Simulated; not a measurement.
**Question.** LiHg (CsCl type, space group No. 221) is relaxed with DFT-PBEsol with PAW potentials. What lattice parameters of the conventional cell result?

**Answer.** a = 3.259 Å.

Space group Pm-3m (CsCl type). The workflow started from an entry of the Crystallography Open Database (COD). Its standing as an ambient phase is unchecked. The PBEsol relaxation kept the symmetry of its start; whether a distortion lowers the energy is not shown. Scalar-relativistic: spin–orbit coupling is off unless named, which matters more the heavier the elements.

Potentials: the later of the program's two PAW sets.
